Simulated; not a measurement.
## LaTiO$_{2}$ in the program, settings compared

The command:

```bash
dft run input.yaml --threads 1 --pin off --max-ram 2560MiB --backend cpu --events-out ev --progress --plain --runs-dir out
```

input.yaml:

```yaml
crystal:
  lattice:
    - [3.86423768, 0.0, 0.0]
    - [-1.93211884, 3.34653077, 0.0]
    - [0.0, -2.23101651, 5.75095431]
  atoms:
    - { symbol: Ti, position: [0.0, 0.0, 0.0] }
    - { symbol: La, position: [0.5, 0.0, 0.5] }
    - { symbol: O, position: [0.108, 0.216, 0.324] }
    - { symbol: O, position: [0.892, 0.784, 0.676] }
  symmetry: { tolerance: 0.0003 }
kpoints:
  mp_grid: { grid: [6, 6, 6], shift: [0, 0, 0] }
magnetization:
  spin_polarized: false
scf:
  occupations: { method: cold, width: 0.0843 }
hamiltonian:
  pseudopotentials: { kind: paw }
  xc: r2scan
basis:
  ecutwfc: 500
output:
  forces: true
  stress: true
  eigenvalues: true
  write_density: true
  write_potential: true
  elf: true
  volumetric_format: npy
```

Origin of the cell: a known structure type with other elements, at an estimated volume, so it need not be a known compound.

Output of this run (shortened):

```
Warning: crystal.lattice misses the space group found at crystal.symmetry.tolerance 3.0e-4 in a digit that the deck types, which is why this is a warning: making the lattice exact moves one o […]
Pseudopotentials: kind: paw
Pseudopotential: Ti, paw, valence charge 12, recommended cutoff 500 eV (meta_gga), Ti.paw
Pseudopotential: La, paw, valence charge 11, recommended cutoff 500 eV (meta_gga), La.paw
Pseudopotential: O, paw, valence charge 6, recommended cutoff 500 eV (meta_gga), O.paw
Functional definition: r2SCAN
  exchange = r2scan_x(k0 = k0, k1 = k1, a1 = a1)
  correlation = r2scan_c
Crystal: 4 atoms, lattice volume = 74.370 Å³
Basis set: ecut = 500 eV, 1869 PW (Γ), exchange–correlation on 120×120×180 points (64 copies of the dense FFT grid, shifted against one another)
Bands: 22, of which v1, the nominal top of the filled ones, is band 18 counted from 1 (17 counted from 0)
[… 12 lines left out …]
Initial density: superposition of atomic densities (neutral atoms: chi_scale 0, normalization atom), corrected by the library's trained network
Functional: x = r2scan, c = r2scan; τ floored in thin density (d = 2e-4 eV/Å³)
SCF iter   1: F=—  HF=-9912.020289 eV  Δρ=1.25e-2  dr2=1.28e-1  dr2_τ=1.68e-1
SCF iter   2: F=—  HF=-9912.115632 eV  S|Δr|=    0.00e0  Δρ=6.03e-3  dr2=2.24e-2  dr2_τ=3.60e-3  defer=4
SCF iter   3: F=—  HF=-9912.113783 eV  S|Δr|=    0.00e0  Δρ=2.88e-3  dr2=4.93e-3  dr2_τ=4.75e-4  defer=4
SCF iter   4: F=—  HF=-9912.113728 eV  S|Δr|=    0.00e0  Δρ=1.13e-3  dr2=5.63e-4  dr2_τ=6.22e-5  defer=4
SCF iter   5: F=—  HF=-9912.113941 eV  S|Δr|=    0.00e0  Δρ=3.24e-4  dr2=5.41e-5  dr2_τ=3.93e-6  defer=4
SCF iter   6: F=—  HF=-9912.114000 eV  S|Δr|=    0.00e0  Δρ=7.08e-5  dr2=4.35e-6  dr2_τ=1.27e-7  defer=3
SCF iter   7: F=—  HF=-9912.114005 eV  S|Δr|=    0.00e0  Δρ=2.93e-5  dr2=7.56e-7  dr2_τ=3.75e-8  defer=3
SCF iter   8: F=—  HF=-9912.114005 eV  S|Δr|=    0.00e0  Δρ=1.21e-5  dr2=1.13e-7  dr2_τ=9.89e-9  defer=3
SCF iter   9: F=-9912.114005 eV  HF=-9912.114005 eV  S|Δr|=    0.00e0  Δρ=3.34e-6  dr2=8.37e-9  dr2_τ=2.07e-10
SCF 1 converged in 9 iterations: F = -9912.114005 eV  dr2 = 8.37e-9
SCF converged after 9 iterations
Stability not checked: this state was not tested for a lower state beside it, because cold or Methfessel-Paxton smearing, or corrected tetrahedra, fill the levels in a way that the test cannot read (fill_not_monotonic; […]
Free energy (F): -9912.114005 eV
Harris-Foulkes:  -9912.114005 eV  (|F-HF|=4.02e-9)
Internal energy: -9912.117413 eV  (E = F + TS)
E sigma→0 (E₀):  -9912.115141 eV
Entropy (-TS):   0.003408 eV (0.852 meV/atom)
Fermi energy:    10.170694 eV
--- Per-component energies (eV) ---
  E_band       = -296.540154
  E_kinetic    = 816.511549
  E_local      = -2294.137560  (includes V_loc(G=0)·N_el)
  E_nonlocal   = 196.789629
  E_hartree    = 887.348831
  E_xc         = -371.795057
  E_vxc        = -504.502576  (∫ρ·V_xc dr)
  E_paw        = -6814.660623  (= ΣΔE_a)
  E_vpaw       = -316.869350  (= ΣTr[D̂ρ^β])
  E_aug_tail   = 0.002149  (compensation charges beyond the density's cutoff)
  E_vtau       = 30.971273  (kinetic-family band-sum trace: ∫τ·v_τ [+ j·A + Jᵃ·Aᵃ] dr)
  E_ewald      = -2331.927504
  E_core_change = -0.248827  (= ΣΔE_core)
  E_smearing   = 0.003408  (= −TS)
  Σ components = -9912.114005   (vs F -9912.114005, Δ=0.00e0)
--- Forces (eV/Å), atoms counted from 1 ---
  atom   1  Ti    -0.000000     0.000000     0.000000
  atom   2  La    -0.000000    -0.000000     0.000000
  atom   3  O      0.000000     0.000000     0.203159
  atom   4  O      0.000000    -0.000000    -0.203159
  max |Σ_I F_I| component: 5.55e-17 eV/Å
--- Stress (GPa, compression-positive) ---
       -0.458062       0.000000       0.000000
        0.000000      -0.458062       0.000001
        0.000000       0.000001       2.106174
  P = ⅓ Tr σ = 0.3967 GPa (3.967 kbar)
```

The same input was run again with these changes:

1. `magnetization` { spin_polarized: false } → { spin_polarized: true } (starts: flip); typed moments: none
2. `scf.mixing.preconditioner` default → local_kerker; `basis.ecutrho_ratio` default → 8
3. `kpoints.mp_grid.shift` [0, 0, 0] → [0.5, 0.5, 0.5]
4. `basis.xc_grid` default → 4; `kpoints.mp_grid.grid` [6, 6, 6] → [8, 8, 8]

| run | end | SCF iterations | P (GPa) | max force component (eV/Å) | moment (μB) | ΔE(σ→0) (meV/atom) |
| --- | --- | --- | --- | --- | --- | --- |
| base | converged | 9 | 0.40 | 0.203 | – | 0 |
| 1 | cut by time | 32 | – | – | – | – |
| 2 | converged | 8 | 0.40 | 0.203 | – | 0.00 |
| 3 | converged | 9 | 0.45 | 0.187 | – | -3.18 |
| 4 | converged | 9 | 0.46 | 0.191 | – | -2.16 |

Energies are compared only where functional, datasets, charge and starting cell are the same.

Caveats of the base run: no moments, though an odd count or open d shells may carry them; no spin-orbit coupling, though heavy elements are present; the k mesh is coarse if the cell is a metal.

Run 3: the k mesh keeps only part of the crystal's symmetry.

Time of the base run: 12 s on 1 thread of Arm Neoverse V2, with other jobs on the host, peak memory 0.62 GiB, from the program's own first density.
